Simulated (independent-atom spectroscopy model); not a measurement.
**Microprobe k-ratios of BaCd₂P₂**

Material: BaCd₂P₂, density 5.424 g/cm³ (from a DFT-relaxed cell). k-ratios are calculated against notional pure-element standards by Monte Carlo with 8000 tracks; absorption is included, secondary fluorescence is not, and H to Be give no line.

Beam 25 keV at normal incidence, take-off angle 40°.

| line | mass share (%) | k-ratio | k / mass fraction | escaping fraction | mean depth (nm) |
| --- | --- | --- | --- | --- | --- |
| Ba Lα | 32.4 | 0.252 | 0.78 | 0.69 | 690 |
| Cd Lα | 53.0 | 0.479 | 0.90 | 0.69 | 730 |
| P Kα | 14.6 | 0.0926 | 0.63 | 0.45 | 760 |

Run: 1.4 s of CPU time on 1 thread of Intel(R) Xeon(R) Processor @ 2.60GHz (shared host), peak memory 0.87 GiB. The time includes the standards where they had not yet been cached.
